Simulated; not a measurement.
Input:

HgSe:
```xyz
6
Lattice="4.4144 0.0000 0.0000 -2.2072 3.8230 0.0000 0.0000 0.0000 9.8975" Properties=species:S:1:pos:R:3 pbc="T T T"
Hg    -1.5957     2.7638     3.2992
Hg     0.6115     1.0591     0.0000
Hg     3.1914     0.0000     6.5983
Se    -1.0872     1.8830     8.2479
Se     1.1200     1.9399     4.9487
Se     2.1744     0.0000     1.6496
```

This is the r²SCAN-relaxed structure. Cartesian axes are those of the cell as given.

Question: All from the unnamed program at the r²SCAN level (PAW), unless another level is named. Give the formation energy from the elements (no fitted shifts).

Answer: -0.26 eV/atom.

Question: Give the band gap.

Answer: 1.34 eV (smallest direct gap 1.37 eV).

Question: And the conduction-band minimum?

Answer: at Γ.

Question: Next, the valence-band maximum?

Answer: off the standard path, at k = (-0.052, 0.000, 0.380).

Space group P3_221. The first step of the workflow began from a Materials Project structure, measured or hypothetical; the Crystallography Open Database copy checked does not list it. COD files the formula under space group No. 216, so this cell is another polymorph or a model. Whether it is the stable phase at ambient conditions was not checked. Symmetry was held in the r²SCAN relaxation; its stability against distortions is not shown here. A crystal of weakly bound chains computed without a dispersion correction: the cell and the soft elastic constants depend strongly on that. The references are the lowest solids computed at this level, not always the standard phases. Spin–orbit coupling is left out wherever it is not named.

Potentials: the later of the program's two PAW sets.
